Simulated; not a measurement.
input.yaml

```yaml
crystal:
  lattice:
    - [4.135973, 0.0, 0.0]
    - [0.0, 4.135973, 0.0]
    - [0.0, 0.0, 3.6808772]
  atoms:
    - { symbol: Ti, position: [0.5, 0.5, 0.0] }
    - { symbol: Ag, position: [0.0, 0.0, 0.0] }
    - { symbol: Hg, position: [0.0, 0.5, 0.5] }
    - { symbol: Hg, position: [0.5, 0.0, 0.5] }
basis:
  ecutwfc: 420
kpoints:
  mp_grid: { grid: [10, 10, 10] }
hamiltonian:
  xc: pbesol
scf:
  occupations: { method: gaussian, width: 0.1 }
output:
  forces: true
  stress: true
  eigenvalues: true
  populations: true
```

Command:
```bash
dft run input.yaml --threads 1 --pin off --max-ram 1331MiB --backend cpu --events-out ev --progress --plain --runs-dir out
```

Computed with DFT PBEsol, scalar-relativistic, plane waves, PAW.

Abridged output:

```
Pseudopotentials: kind: paw
Pseudopotential: Ti, paw, valence charge 12, recommended cutoff 420 eV (normal)
Pseudopotential: Ag, paw, valence charge 19, recommended cutoff 420 eV (normal)
Pseudopotential: Hg, paw, valence charge 20, recommended cutoff 420 eV (normal)
Functional definition: PBEsol
Crystal: 4 atoms, lattice volume = 62.966 Å³
Basis set: ecut = 420 eV, 1229 PW (Γ), exchange–correlation on 60×60×50 points (8 copies of the dense FFT grid, shifted against one another)
Bands: 43, of which v1, the nominal top of the filled ones, is band 36 counted from 1 (35 counted from 0)
Symmetry: 16 space group operations
Space group: P4/mmm (ITA 123), of the structure as read, at distance tolerance 4.0e-5 Å
k-points: 126 of 1000
Initial density: superposition of atomic densities (neutral atoms: chi_scale 0, normalization atom), corrected by the library's trained network
Initial wavefunctions: pseudopotential atomic-orbital guess
Functional: x = pbesol(κ = 0.804, μ = 0.12345679), c = pbesol(β = 0.046)
SCF iter   1: F=—  HF=-37331.322838 eV  |F-HF|=—  |Δ(HF+E_count)|=         —  Δρ=1.19e-2  dr2=1.24e-1  ethr=1.77e-3  ⟨swp⟩=5.3  Hψ=16946  notcnv=0  defer=2
SCF iter   2: F=—  HF=-37331.308052 eV  |F-HF|=—  |Δ(HF+E_count)|=   1.48e-2  Δρ=6.38e-3  dr2=4.28e-2  ethr=1.75e-4  ⟨swp⟩=2.0  Hψ=7055  notcnv=0  defer=99
SCF iter   3: F=—  HF=-37331.300553 eV  |F-HF|=—  |Δ(HF+E_count)|=   7.50e-3  Δρ=8.08e-4  dr2=9.60e-4  ethr=6.03e-5  ⟨swp⟩=2.0  Hψ=5994  notcnv=0  defer=99
SCF iter   4: F=—  HF=-37331.300443 eV  |F-HF|=—  |Δ(HF+E_count)|=   1.10e-4  Δρ=3.18e-4  dr2=1.06e-4  ethr=1.35e-6  ⟨swp⟩=2.2  Hψ=7055  notcnv=0  defer=99
SCF iter   5: F=—  HF=-37331.300413 eV  |F-HF|=—  |Δ(HF+E_count)|=   2.96e-5  Δρ=9.81e-5  dr2=1.00e-5  ethr=1.50e-7  ⟨swp⟩=2.0  Hψ=7310  notcnv=0  defer=99
SCF iter   6: F=—  HF=-37331.300395 eV  |F-HF|=—  |Δ(HF+E_count)|=   1.76e-5  Δρ=2.68e-5  dr2=7.29e-7  ethr=1.42e-8  ⟨swp⟩=2.0  Hψ=8188  notcnv=0  defer=99
SCF iter   7: F=-37331.300395 eV  HF=-37331.300395 eV  |F-HF|=2.64e-8  |Δ(HF+E_count)|=   1.68e-7  Δρ=7.19e-6  dr2=4.49e-8  ethr=1.41e-10  ⟨swp⟩=8.2  Hψ=20162  notcnv=0
SCF 1 converged in 7 iterations: F = -37331.300395 eV  dr2 = 4.49e-8
SCF converged after 7 iterations
Free energy (F): -37331.300395 eV
Harris-Foulkes:  -37331.300395 eV  (|F-HF|=2.64e-8)
Internal energy: -37331.280130 eV  (E = F + TS)
E sigma→0 (E₀):  -37331.290263 eV
Entropy (-TS):   -0.020265 eV (-5.066 meV/atom)
Fermi energy:    20.861646 eV
--- Per-component energies (eV) ---
  E_band       = -823.896630
  E_kinetic    = 2022.857413
  E_local      = -6812.569013  (includes V_loc(G=0)·N_el)
  E_nonlocal   = 239.138814
  E_hartree    = 3041.003185
  E_xc         = -727.644761
  E_vxc        = -891.871033  (∫ρ·V_xc dr)
  E_paw        = -24455.153936  (= ΣΔE_a)
  E_vpaw       = -1463.457450  (= ΣTr[D̂ρ^β])
  E_aug_tail   = 0.002153  (compensation charges beyond the density's cutoff)
  E_ewald      = -10640.033410
  E_core_change = 1.119426  (= ΣΔE_core)
  E_smearing   = -0.020265  (= −TS)
--- Forces (eV/Å), atoms counted from 1 ---
  atom   1  Ti     0.00000000     0.00000000     0.00000000
  atom   2  Ag     0.00000000     0.00000000     0.00000000
  atom   3  Hg     0.00000000     0.00000000     0.00000000
  atom   4  Hg     0.00000000     0.00000000     0.00000000
--- Stress (GPa, compression-positive) ---
       27.982914       0.000000       0.000000
        0.000000      27.982914       0.000000
        0.000000       0.000000      25.850137
  P = ⅓ Tr σ = 27.2720 GPa (272.720 kbar)
--- Band table (eV; the first three rows and the last of 126) ---
  k-point 0: bands = ["-94.8531", "-94.8491", "-71.6490", "-43.2630", "-43.2630", "-43.2619", "-43.2500", "-43.1942", "-43.1942", "-35.9407", "-35.1654", "-35.1654", "-35.1573", "-12.3632", "-12.3632", "-12.3021", "10.1251", "11.3918", "11.5207", "11.7599", "11.9887", "11.9887", "12.2089", "13.3637", "13.3637", "14.0718", "14.9936", "15.8252", "16.1487", "16.3469", "17.0685", "17.0685", "20.3737", "20.3737", "20.4392", "21.5125", "22.4573", "22.6608", "22.7246", "22.7246", "25.5139", "28.0094", "29.0816"]
  k-point 1: bands = ["-94.8531", "-94.8491", "-71.6490", "-43.2630", "-43.2630", "-43.2622", "-43.2503", "-43.1942", "-43.1942", "-35.9403", "-35.1655", "-35.1655", "-35.1578", "-12.3635", "-12.3635", "-12.3069", "10.2395", "11.4405", "11.5439", "11.8346", "12.0214", "12.0214", "12.3193", "13.3760", "13.3760", "14.0807", "14.9941", "15.7889", "16.0952", "16.3072", "16.8301", "16.8301", "20.4508", "20.4654", "20.4654", "21.0474", "22.4396", "22.4404", "22.8632", "22.8632", "25.2718", "28.0835", "29.3780"]
  k-point 2: bands = ["-94.8531", "-94.8491", "-71.6490", "-43.2630", "-43.2629", "-43.2629", "-43.2511", "-43.1941", "-43.1941", "-35.9393", "-35.1657", "-35.1657", "-35.1591", "-12.3644", "-12.3644", "-12.3196", "10.5506", "11.5666", "11.6063", "12.0775", "12.1132", "12.1132", "12.6376", "13.4109", "13.4109", "14.1044", "14.9954", "15.6920", "15.9289", "16.1850", "16.2979", "16.2979", "19.7013", "20.4924", "20.5018", "20.5018", "22.3318", "22.3947", "23.4103", "23.4103", "24.6035", "28.1360", "29.7919"]
  k-point 125: bands = ["-94.8510", "-94.8510", "-71.6489", "-43.2801", "-43.2591", "-43.2591", "-43.2514", "-43.2065", "-43.1773", "-35.9378", "-35.1658", "-35.1658", "-35.1604", "-12.3685", "-12.3685", "-12.3378", "11.5582", "11.5582", "11.6049", "11.7108", "12.9792", "12.9792", "13.0882", "13.4224", "13.6715", "13.6715", "15.7488", "15.7488", "15.9857", "15.9966", "16.8588", "18.4192", "19.0225", "19.2948", "19.2948", "19.3940", "19.3940", "21.0120", "22.5298", "22.5334", "24.6947", "24.6947", "25.6990"]
--- Löwdin populations: 4 sites ---
  site symbol q [e]
     0     Ti     12.2734
     1     Ag     18.9601
     2     Hg     19.2178
     3     Hg     19.2178
  spilling = 0.018747 (of n_electrons = 71.000000)
```

Self-consistency was reached.

Spin–orbit coupling is left out, which can shift energies with elements as heavy as these. Spin polarisation was left out, and a magnetic state may lie lower.

Time and hardware: the PBEsol single point behind this (4 atoms in its input) needed 25 s (wall time) on one thread (processor not recorded). The program was a development build.
